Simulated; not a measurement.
ZrO$_{2}$:
```cif
data_O4Zr2
_chemical_formula_sum 'Zr2 O4'
_space_group_name_H-M_alt 'P42/nmc :1'
_space_group_IT_number 137
_space_group_name_Hall 'P 4n 2n -1n'
_cell_length_a 3.62098
_cell_length_b 3.62098
_cell_length_c 5.28284
_cell_angle_alpha 90.000
_cell_angle_beta 90.000
_cell_angle_gamma 90.000
loop_
_space_group_symop_operation_xyz
  'x, y, z'
  '-y+1/2, x+1/2, z+1/2'
  '-x, -y, z'
  'y+1/2, -x+1/2, z+1/2'
  'x+1/2, -y+1/2, -z+1/2'
  '-y, -x, -z'
  '-x+1/2, y+1/2, -z+1/2'
  'y, x, -z'
  '-x+1/2, -y+1/2, -z+1/2'
  'y, -x, -z'
  'x+1/2, y+1/2, -z+1/2'
  '-y, x, -z'
  '-x, y, z'
  'y+1/2, x+1/2, z+1/2'
  'x, -y, z'
  '-y+1/2, -x+1/2, z+1/2'
loop_
_atom_site_label
_atom_site_type_symbol
_atom_site_symmetry_multiplicity
_atom_site_Wyckoff_symbol
_atom_site_fract_x
_atom_site_fract_y
_atom_site_fract_z
_atom_site_occupancy
Zr1 Zr 2 a 0.00000 0.00000 0.00000 1
O1 O 4 d 0.50000 0.00000 0.19283 1
```

Relaxed at zero pressure with PBE in a plane-wave PAW code.

Problem. The volume is lowered by 6 % and shape and atoms relax at that volume. What pressure results, and how do the axes share the change?

Solution. 11.7 GPa; a -1.5 %, b -1.5 %, c -3.0 %; the energy rises by 24 meV/atom.

Problem. The gap sampled on the k-mesh is 4.04 eV before. And after?

Solution. 4.07 eV.

Problem. Give the new structure.

Solution. 
Space group P4₂/nmc, origin choice 1 (No. 137); a = b = 3.5650 Å, c = 5.1230 Å, α = β = γ = 90.00°

```csv
atom,site,symmetry,x,y,z
Zr,2a,-4m2,0.0000,0.0000,0.0000
O,4d,2mm.,0.5000,0.0000,0.2072
```

The phase is kept; no other phase was compared at this pressure.

Space group P4_2/nmc. This is a known high-temperature phase of the composition, computed here at zero temperature, first at zero pressure and then compressed. The cell was relaxed with PBE under the symmetry of its start; its stability against distortions is not shown here. No spin polarisation was allowed. Scalar-relativistic: spin–orbit coupling is off unless named, which matters more the heavier the elements.

Potentials: the later of the program's two PAW sets.
